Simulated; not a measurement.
A plane-wave DFT run (scalar-relativistic PAW potentials unless the input names others): input and command.

```yaml
crystal:
  lattice:
    - [0.0, 3.2057750762, 3.2057750762]
    - [3.2057750762, 0.0, 3.2057750762]
    - [3.2057750762, 3.2057750762, 0.0]
  atoms:
    - { symbol: Sc, position: [0.0, 0.0, 0.0] }
    - { symbol: Au, position: [0.25, 0.25, 0.25] }
    - { symbol: Au, position: [0.75, 0.75, 0.75] }
    - { symbol: Au, position: [0.5, 0.5, 0.5] }
basis:
  ecutwfc: "400 K"
kpoints:
  mp_grid: { grid: [12, 12, 12] }
hamiltonian:
  xc: pbesol
scf:
  occupations: { method: gaussian, width: 0.1 }
  max_iter: 75
output:
  forces: true
  eigenvalues: true
  stress: true
```

```bash
dft run input.yaml --threads 1 --pin off --max-ram 1331MiB --backend cpu --events-out ev --progress --plain --runs-dir out
```

Q: What is wrong with this input?

A: The program refuses it, because of a cutoff in the wrong unit (basis.ecutwfc: 420 → "400 K"). With the sound run's settings it is accepted.

Abridged log:
```
Error: inconsistent input (basis.ecutwfc, kpoints): the smallest per-k basis holds n_pw = 0 plane waves (k-point 1, counted from 0 among those solved) but the deck needs at least 35 band(s) per channel, and no run solves more bands than the smallest per-k basis has plane waves; raise basis.ecutwfc until the smallest per-k basis, which caps the automatic band count, holds at least 35 plane waves
```